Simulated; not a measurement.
## CmCo3 in the BiF3-type structure

Computed with an electronic-structure code (plane waves, PAW, 420 eV cutoff): PBE, scalar-relativistic, collinear spin, Γ-centred 10×10×10 mesh, 0.05 eV Gaussian smearing. The datasets are the program's generated set soft_2.

```
Cm Co
1.0
     0.00000    3.09319    3.09319
     3.09319    0.00000    3.09319
     3.09319    3.09319    0.00000
Cm Co
1 3
Direct
  0.00000 0.00000 0.00000
  0.50000 0.50000 0.50000
  0.25000 0.25000 0.25000
  0.75000 0.75000 0.75000
```

This is a trial structure made by placing the elements on a prototype's sites, so it needn't be the stable form.

Magnetic state: ferrimagnetic, site spin moments Cm 6.44; Co -1.55, -1.07 μB.

Which orbitals carry the states at the Fermi level, and how many states are there?

Within 0.1 eV of it: Co 3d 90 % (shares among the projected shells; no valence p shell of Co is among them). The Fermi level sits on a steep edge: the density of states is 7.4, 13.9 and 10.9 states/eV per cell at −0.1, 0 and +0.1 eV.

Density of states (tetrahedra, averaged over 0.4 eV; states/eV per cell of 4 atoms; energy in eV from the Fermi level; projections on Löwdin-orthogonalised atomic orbitals, summed over sites):

| E | total | Co 3d down | Co 3d up | Cm 5f up | Cm 5f down | Cm 6d up |
| --- | --- | --- | --- | --- | --- | --- |
| -6.45 | 0.3 | 0.0 | 0.0 | 0.0 | 0.0 | 0.0 |
| -6.05 | 0.3 | 0.0 | 0.0 | 0.0 | 0.0 | 0.0 |
| -5.65 | 0.4 | 0.0 | 0.0 | 0.0 | 0.0 | 0.0 |
| -5.25 | 0.6 | 0.0 | 0.0 | 0.0 | 0.0 | 0.0 |
| -4.85 | 0.9 | 0.0 | 0.0 | 0.0 | 0.0 | 0.1 |
| -4.45 | 2.2 | 0.4 | 0.2 | 0.0 | 0.0 | 0.3 |
| -4.05 | 1.9 | 0.6 | 0.2 | 0.0 | 0.0 | 0.2 |
| -3.65 | 4.3 | 2.1 | 0.5 | 0.1 | 0.0 | 0.4 |
| -3.25 | 6.1 | 2.7 | 1.2 | 0.5 | 0.1 | 0.6 |
| -2.85 | 12.7 | 5.4 | 2.0 | 3.7 | 0.1 | 0.4 |
| -2.45 | 15.8 | 4.0 | 2.3 | 8.0 | 0.1 | 0.7 |
| -2.05 | 8.7 | 5.3 | 1.0 | 1.5 | 0.1 | 0.2 |
| -1.65 | 9.7 | 4.3 | 3.4 | 1.1 | 0.1 | 0.5 |
| -1.25 | 13.9 | 8.2 | 3.9 | 0.8 | 0.1 | 0.2 |
| -0.85 | 6.1 | 0.2 | 4.4 | 0.9 | 0.0 | 0.3 |
| -0.45 | 4.3 | 0.6 | 2.4 | 0.3 | 0.0 | 0.1 |
| -0.05 | 8.5 | 0.4 | 7.1 | 0.2 | 0.1 | 0.1 |
| 0.35 | 5.6 | 0.5 | 3.5 | 0.1 | 0.2 | 0.2 |
| 0.75 | 3.1 | 0.3 | 0.8 | 0.0 | 0.7 | 0.2 |
| 1.15 | 5.3 | 0.3 | 1.0 | 0.0 | 2.2 | 0.5 |
| 1.55 | 8.5 | 0.4 | 0.7 | 0.0 | 6.1 | 0.6 |
| 1.95 | 8.4 | 0.5 | 0.4 | 0.0 | 6.2 | 0.4 |
| 2.35 | 2.2 | 0.1 | 0.3 | 0.0 | 0.7 | 0.3 |
| 2.75 | 0.9 | 0.0 | 0.1 | 0.0 | 0.2 | 0.2 |
| 3.15 | 1.1 | 0.0 | 0.2 | 0.0 | 0.1 | 0.3 |
| 3.55 | 1.5 | 0.1 | 0.2 | 0.0 | 0.1 | 0.4 |
| 3.95 | 1.3 | 0.1 | 0.1 | 0.0 | 0.1 | 0.3 |

Without a U the 5f levels of Cm lie too near the Fermi level, so their share of the states there, and what hangs on it, is overstated. Scalar-relativistic only: spin–orbit splittings of the heavy atoms' levels are missing. The run wasn't fully tested for a lower electronic state. Site moments are of spin, integrated over atomic spheres.

Cost: the run behind this (4 atoms in its input, 3 SCF iterations) took 88 s (wall time) on 2 threads (processor not recorded). The program was a development build.
